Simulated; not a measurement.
With LDA in a plane-wave PAW code, Ca in the bcc (W type) structure (Im-3m) relaxes to a = 4.217 Å.

Electronic character: metallic (no gap).

The bulk modulus is 18.8 GPa. The relaxed-ion elastic constants in GPa are C11 = 20.3, C12 = 18.4, C44 = 17.6. The phonon dispersion is stable (no imaginary branch).

This is a known high-temperature phase of the composition, computed here at zero pressure and temperature. The cell was relaxed with LDA under the symmetry of its start. As this level gives no gap, shear constants depend on the k-mesh and smearing (Fermi–Dirac, 0.1 eV here). As this level gives no gap, phonon frequencies hold no LO–TO term and depend on the k-mesh and smearing (Fermi–Dirac, 0.1 eV here).

Potentials: the later of the program's two PAW sets.
